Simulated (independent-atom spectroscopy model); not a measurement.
Angle-resolved photoemission from 3.3 nm WS₂ on GaAs

Model calculation of the angle-resolved photoelectron peak ratio of a uniform film on a substrate, with effective attenuation lengths from TPP-2M inelastic mean free paths (nominal band gaps) corrected for elastic scattering by the single-scattering albedo, Dirac-Hartree-Slater cross sections, magic-angle geometry in the dipole approximation. Angles are from the surface normal. Film WS₂ (6.85 g/cm³) on GaAs (5.32 g/cm³), photon energy 1486.7 eV, peaks W 4d5/2 (film) and Ga 2p3/2 (substrate).

Attenuation lengths: 1.87 nm for the film peak in the film, 0.760 nm for the substrate peak in the film and 0.826 nm in the substrate.

The ratio is R = R∞·[1 − exp(−d/(L_f cos θ))]/exp(−d/(L_s cos θ)), with L_f and L_s the first two lengths and R∞ = 0.7687 the ratio of the bulk signals, which holds the third.

| emission angle (°) | film/substrate ratio |
| --- | --- |
| 0 | 49.1 |
| 10 | 52.7 |
| 20 | 66.3 |
| 30 | 101 |
| 40 | 201 |
